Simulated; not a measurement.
hypothetical VN (zinc blende)

```yaml
crystal:
  lattice:
    - [0.00000, 2.19141, 2.19141]
    - [2.19141, 0.00000, 2.19141]
    - [2.19141, 2.19141, 0.00000]
  atoms:
    - { symbol: N, position: [0.75000, 0.75000, 0.75000] }
    - { symbol: V, position: [0.00000, 0.00000, 0.00000] }
```

The slice is a {100} plane (indices of the conventional cell) through the point (0.000, 0.000, 0.000) (fractional), spanned by u = [100] and v = [0 1 -1] in vectors of this cell: u (3.10 Å) and v (3.10 Å, at 90° to u). It covers one period; positions are fractions (u, v).

Level of theory: PBEsol (plane waves to 420 eV, PAW, scalar-relativistic). k mesh 18×18×18. These are valence fields of a PAW run, semicore shells included where kept as valence: close to a nucleus they are smooth pseudo fields. VN is run without spin polarisation. VN was placed on the zincblende prototype; in this space group it isn't among the measured cells at hand, so it is a hypothetical phase, unless it forms under other conditions; the measured ambient cells at hand have space group No. 225. VN was relaxed with its symmetry unable to fall.

Question: Predict the map of the electron localisation function (ELF) on the slice.

Answer: 
```
v \ u  0.00  0.11  0.21  0.32  0.43  0.54  0.64  0.75  0.86  0.96
-----  ----  ----  ----  ----  ----  ----  ----  ----  ----  ----
0.96      x     x  0.53  0.13  0.40  0.48  0.18  0.32  0.75     x
0.86   0.75  0.69  0.30  0.11  0.32  0.38  0.16  0.16  0.61  0.75
0.75   0.34  0.22  0.08  0.09  0.16  0.19  0.11  0.07  0.16  0.32
0.64   0.18  0.17  0.13  0.08  0.07  0.06  0.07  0.11  0.15  0.18
0.54   0.49  0.43  0.25  0.09  0.03  0.03  0.06  0.19  0.38  0.48
0.43   0.41  0.36  0.22  0.09  0.04  0.03  0.07  0.16  0.32  0.40
0.32   0.14  0.12  0.09  0.08  0.09  0.09  0.08  0.09  0.11  0.14
0.21   0.55  0.40  0.12  0.09  0.22  0.25  0.13  0.08  0.30  0.53
0.11      x  0.74  0.40  0.12  0.36  0.42  0.17  0.22  0.69     x
0.00      x     x  0.55  0.14  0.41  0.49  0.18  0.34  0.75     x
```

Values: electron localisation function (ELF). Points within 0.4 Å of a nucleus are blanked (x), as the pseudised field means little there.
